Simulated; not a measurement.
## fluorite-structured CmCl₂

The computed numbers are results of PBE, scalar-relativistic (collinear spin) in a plane-wave PAW code at 420 eV, Γ-centred 8×8×8 mesh, 0.05 eV Gaussian smearing; PAW files: the program's generated set soft_2.

```yaml
crystal:
  lattice:
    - [0.00000, 3.41383, 3.41383]
    - [3.41383, 0.00000, 3.41383]
    - [3.41383, 3.41383, 0.00000]
  atoms:
    - { symbol: Cm, position: [0.00000, 0.00000, 0.00000] }
    - { symbol: Cl, position: [0.25000, 0.25000, 0.25000] }
    - { symbol: Cl, position: [0.75000, 0.75000, 0.75000] }
```

This is a trial structure made by placing the elements on a prototype's sites, so it needn't be the stable form.

Magnetic state: ferromagnetic, site spin moments Cm 6.19 μB.

The run above is the reference. The same cell was run again with other input settings; several of them aren't fit for production, so the rows show the settings' effect and aren't properties of the material.

| keys changed | outcome | ΔE (meV/atom) | P (GPa) | gap on the mesh (eV) | cell moment (μB) | largest force component (eV/Å) | SCF iterations | rough core-seconds | new warnings |
| --- | --- | --- | --- | --- | --- | --- | --- | --- | --- |
| none (reference) | converged | 0.0 | 0.0 | metal | 6.45 | 0.000 | – | – | – |
| scf.mixing.algorithm: "broyden"; scf.mixing.beta: 0.5 | converged | 0.0 | 0.0 | metal | 6.45 | 0.000 | 20 | 70 | stability check not made |

ΔE is the energy with the smearing extrapolated to zero. It is left out where the change alters the Hamiltonian or the spin treatment. The varied runs start from atomic densities (corrected by the program's trained start where that serves), with the default search for lower states unless a row changes it, while the reference went on from a saved state, so a magnet may end in another state whatever the setting.

Q: What happens with these changes: kpoints.mp_grid.grid: [8, 8, 8] → [12, 12, 12]?

A: outcome converged, ΔE (meV/atom) 0.2, P (GPa) 0.0, gap on the mesh (eV) metal, cell moment (μB) 6.40, largest force component (eV/Å) 0.000, SCF iterations 18, rough core-seconds 200.

1 further run (cut off, refused for memory, with changed atoms or starts, or in doubt) is left out.

Of the reference: Without a U or exact exchange the f states pile up at the Fermi level, so the metal found here may be the functional's error. Spin–orbit coupling, which matters for such heavy elements, is left out. Site moments are of spin, integrated over atomic spheres.

The state of the open shells isn't shown to be the lowest.

Hardware for the timed runs behind this: 2 threads of Arm Neoverse V1. The hosts were shared with other jobs. The program was a development build.
